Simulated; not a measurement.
Crystals of one structure type (wurtzite) and one family of elements, relaxed and computed with LDA (plane waves, PAW).

| crystal | V (Å³/atom) | highest Γ mode, no LO–TO term (cm⁻¹) |
|---|---|---|
| BN | 5.76 | 1135 |
| GaN | 11.05 | 698 |
| BP | 11.32 | 817 |
| AlP | 20.05 | 439 |
| GaAs | 21.97 | ? |
| AlAs | 22.29 | 364 |
| InP | 24.71 | 334 |

Fit a straight line to ln ω against ln V and predict the withheld value.

Least squares on the 6 shown rows: ln ω = -0.86 × ln V + (8.624), with a scatter of 8 %. For GaAs this gives 390. The run itself gave 270, outside the scatter: the line misses something about this case.

Not the usual ambient phase: BN, wurtzite; BP, wurtzite; AlP, wurtzite; GaAs, wurtzite; AlAs, wurtzite; InP, wurtzite. All cells were relaxed under the symmetry of their starts (and spin orders); stability against distortions was not tested throughout. Spin–orbit coupling is left out wherever it is not named.

Potentials: the later of the program's two PAW sets.
